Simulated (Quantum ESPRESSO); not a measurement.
# Band energies of BiTeI

```xyz
3
Lattice="4.3433 0.0000 0.0000 -2.1717 3.7614 0.0000 0.0000 0.0000 6.8044" Properties=species:S:1:pos:R:3 pbc="T T T"
Te     2.1717     1.2538     4.5481
I      0.0000     2.5076     1.5668
Bi     0.0000     0.0000     6.2644
```

PBEsol (Quantum ESPRESSO, PseudoDojo norm-conserving, 82 Ry, no spin-orbit coupling); path ΓMKΓALHA,LM,KH; energies in eV from the valence-band maximum.

| k (1/Å) | point | band 15 | band 16 | band 17 | band 18 | band 19 | band 20 | band 21 | band 22 |
|---|---|---|---|---|---|---|---|---|---|
| 0.00 | Γ | -1.38 | -1.38 | -0.94 | -0.94 | -0.86 | 1.58 | 2.03 | 2.03 |
| 0.48 |  | -3.00 | -2.41 | -1.34 | -0.79 | -0.44 | 1.60 | 2.35 | 2.95 |
| 0.84 | M | -3.46 | -2.79 | -2.56 | -0.89 | -0.50 | 1.46 | 2.37 | 3.88 |
| 0.96 |  | -3.43 | -2.90 | -2.49 | -1.21 | -0.62 | 1.81 | 2.52 | 3.88 |
| 1.32 | K | -3.30 | -3.09 | -2.44 | -2.28 | -1.60 | 3.33 | 3.67 | 3.78 |
| 1.53 |  | -3.58 | -2.70 | -2.42 | -1.77 | -1.29 | 3.06 | 3.31 | 3.39 |
| 1.96 |  | -2.67 | -1.64 | -1.28 | -0.62 | -0.31 | 1.75 | 2.17 | 2.33 |
| 2.28 | Γ | -1.38 | -1.38 | -0.94 | -0.94 | -0.86 | 1.58 | 2.03 | 2.03 |
| 2.51 |  | -1.45 | -1.45 | -0.80 | -0.80 | -0.41 | 1.36 | 1.87 | 1.87 |
| 2.74 | A | -1.50 | -1.50 | -0.68 | -0.68 | -0.01 | 1.07 | 1.70 | 1.70 |
| 2.95 |  | -1.97 | -1.67 | -1.50 | -0.88 | -0.26 | 1.63 | 2.05 | 2.47 |
| 3.47 |  | -2.65 | -2.48 | -1.90 | -1.48 | -1.16 | 2.13 | 2.48 | 3.11 |
| 3.58 | L | -2.64 | -2.51 | -1.95 | -1.50 | -1.11 | 2.03 | 2.46 | 3.14 |
| 3.94 |  | -3.89 | -3.48 | -1.10 | -0.89 | -0.61 | 1.87 | 2.31 | 2.75 |
| 4.06 | H | -3.84 | -3.77 | -1.04 | -0.81 | -0.52 | 1.76 | 2.27 | 2.72 |
| 4.41 |  | -3.53 | -2.82 | -1.51 | -1.40 | -0.36 | 1.98 | 2.82 | 2.92 |
| 4.76 |  | -2.20 | -1.94 | -1.54 | -1.12 | -0.19 | 1.57 | 2.53 | 2.60 |
| 5.03 | A | -1.50 | -1.50 | -0.68 | -0.68 | -0.01 | 1.07 | 1.70 | 1.70 |
| 5.03 | L | -2.64 | -2.51 | -1.95 | -1.50 | -1.11 | 2.03 | 2.46 | 3.14 |
| 5.12 |  | -2.80 | -2.54 | -1.76 | -1.44 | -1.25 | 2.21 | 2.38 | 3.06 |
| 5.49 | M | -3.46 | -2.79 | -2.56 | -0.89 | -0.50 | 1.46 | 2.37 | 3.88 |
| 5.49 | K | -3.30 | -3.09 | -2.44 | -2.28 | -1.60 | 3.33 | 3.67 | 3.78 |
| 5.95 | H | -3.84 | -3.77 | -1.04 | -0.81 | -0.52 | 1.76 | 2.27 | 2.72 |

The PBEsol gap is 1.07 eV and nearly direct: the edges lie at 91 % of the way from H to A and A, the smallest direct gap within 0.02 eV of it. Another valence extremum on the path lies within 0.02 eV, too close to call.

Spin-orbit coupling is left out; with 6p states at a band edge it can lower the gap by many tenths of an eV, most of a small gap.

Geometry relaxed with PBE+D3(BJ).
